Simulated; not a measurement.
ZrS₃:
Space group P2₁/m (No. 11); a = 5.194 Å, b = 3.650 Å, c = 9.903 Å, α = γ = 90.00°, β = 95.31°

```
atom  site  symmetry       x       y       z
----  ----  --------  ------  ------  ------
Zr      2e         m  0.7253  0.2500  0.3596
S       2e         m  0.1019  0.2500  0.7996
S       2e         m  0.2413  0.2500  0.4505
S       2e         m  0.4969  0.7500  0.1999
```

Relaxed with PBE.

Question: Which orbitals make up the states near the band edges in PBE (plane waves, PAW)?

Answer: Top 1 eV of the valence band: S 3p 80 %, Zr 4d 17 %. Bottom 1 eV of the conduction band: Zr 4d 52 %, S 3p 40 %. Projections are on Löwdin-orthogonalised atomic valence shells; empty p or d shells of many metals are not among them.

Question: Tabulate the density of states.

Answer: States/eV per cell of 8 atoms, in 0.25 eV bins, energy from the valence-band maximum.

```csv
E (eV),total,S 3p,Zr 4d,S 3s
-7.85,0.00,0.00,0.00,0.00
-7.60,0.00,0.00,0.00,0.00
-7.35,0.00,0.00,0.00,0.00
-7.10,0.00,0.00,0.00,0.00
-6.85,0.00,0.00,0.00,0.00
-6.60,0.00,0.00,0.00,0.00
-6.35,0.00,0.00,0.00,0.00
-6.10,0.00,0.00,0.00,0.00
-5.85,0.00,0.00,0.00,0.00
-5.60,0.00,0.00,0.00,0.00
-5.35,0.56,0.45,0.04,0.05
-5.10,2.81,2.30,0.18,0.20
-4.85,3.81,3.04,0.26,0.25
-4.60,6.11,4.69,0.53,0.26
-4.35,5.16,3.99,0.45,0.33
-4.10,5.16,4.00,0.58,0.32
-3.85,8.49,6.65,1.17,0.36
-3.60,10.15,8.08,1.33,0.37
-3.35,10.24,7.71,1.80,0.43
-3.10,3.73,2.98,0.40,0.24
-2.85,4.37,3.39,0.79,0.11
-2.60,5.82,4.35,1.26,0.10
-2.35,4.36,3.41,0.79,0.08
-2.10,4.62,3.81,0.65,0.07
-1.85,5.24,4.18,0.92,0.04
-1.60,6.70,5.33,1.18,0.05
-1.35,8.05,6.49,1.28,0.07
-1.10,6.07,4.94,0.91,0.05
-0.85,9.49,7.46,1.77,0.08
-0.60,8.76,7.00,1.53,0.09
-0.35,6.70,5.44,1.09,0.05
-0.10,1.60,1.33,0.24,0.01
0.15,0.00,0.00,0.00,0.00
0.40,0.00,0.00,0.00,0.00
0.65,0.00,0.00,0.00,0.00
0.90,0.00,0.00,0.00,0.00
1.15,0.09,0.01,0.07,0.00
1.40,0.73,0.12,0.53,0.01
1.65,2.21,0.62,1.41,0.04
1.90,3.72,1.72,1.67,0.14
2.15,3.60,1.87,1.42,0.14
2.40,2.90,1.21,1.46,0.08
2.65,2.92,0.95,1.74,0.08
2.90,4.86,1.22,3.08,0.21
3.15,8.77,2.15,5.53,0.43
3.40,9.44,2.05,6.52,0.34
3.65,8.38,2.34,5.25,0.34
3.90,7.61,2.64,4.25,0.26
4.15,5.40,1.83,2.82,0.24
4.40,5.24,1.76,2.79,0.20
4.65,10.53,3.42,5.75,0.33
4.90,6.56,2.34,3.28,0.20
5.15,5.42,2.09,2.37,0.27
5.40,5.10,2.23,1.90,0.35
5.65,3.08,1.33,1.03,0.21
5.90,0.82,0.22,0.08,0.07
```

Space group P2_1/m. The first step of the workflow began from a Materials Project structure, measured or hypothetical; the Crystallography Open Database copy checked does not list it. Whether it is the stable phase at ambient conditions was not checked. The cell was relaxed with PBE under the symmetry of its start; its stability against distortions is not shown here. The run is not spin-polarised. A crystal of weakly bound layers computed without a dispersion correction: the cell and the soft elastic constants depend strongly on that. Spin–orbit coupling is left out wherever it is not named.

Potentials: the earlier of the program's two PAW sets.
